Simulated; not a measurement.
**From formation energies to a reaction energy: Nb5I2**

Theory: DFT PBE, scalar-relativistic, plane waves, PAW. All cells share a 420 eV cutoff and Γ-centred k meshes spaced at most about 0.3 Å⁻¹ (about 0.25 or finer for metals, 2π included). No spin polarisation.

Formation energies are uncorrected and refer to the elements' standard structures at the same level.

All energies are static (0 K, no zero-point motion). Weakly bound directions are ill-defined at this level, which has no dispersion term (Nb3I8 R-3m). These runs have no spin–orbit coupling, which can matter for I. In Nb5I2 P6/mmm an odd number of electrons in the primitive cell allows no gap without spin; a larger cell or a magnetic state could open one. A magnetic state wasn't ruled out in cells without spin, among them Nb5I2 P6/mmm. The reference form of I is held partly by dispersion forces, which this level lacks.

A trial structure of Nb5I2 (reached from: random cell; relaxed: space group P6/mmm (No. 191), a = 4.752 Å, c = 10.495 Å) has a formation energy of 0.286 eV/atom. At its composition the lowest mixture among the elements and 3 reference phases computed alike (known compounds that weren't computed, and may change it: Nb6I11) consists of these:

```
       phase             source  ΔE_f (eV/atom)
  Nb (solid)            element           0.000
Nb3I8 (R-3m)  Materials Project          -0.532
```

**Question.** Write the balanced decomposition and find its energy per atom, per formula unit and per mole of formula units.

**Answer.** Balancing Nb and I gives 4 Nb5I2 → 17 Nb + Nb3I8. The left side holds 28 atoms, and the products take 17/28 (Nb) and 11/28 (Nb3I8) of them. The mixture therefore lies at 17/28 × (0.000) + 11/28 × (-0.532) = -0.209 eV/atom. The reaction energy is -0.209 − (0.286) = -0.495 eV/atom. Times 7 atoms that is -3.465 eV per Nb5I2, and times 96.485 it is -334 kJ per mole of Nb5I2. Decomposition is downhill, so the trial structure is unstable against this mixture.
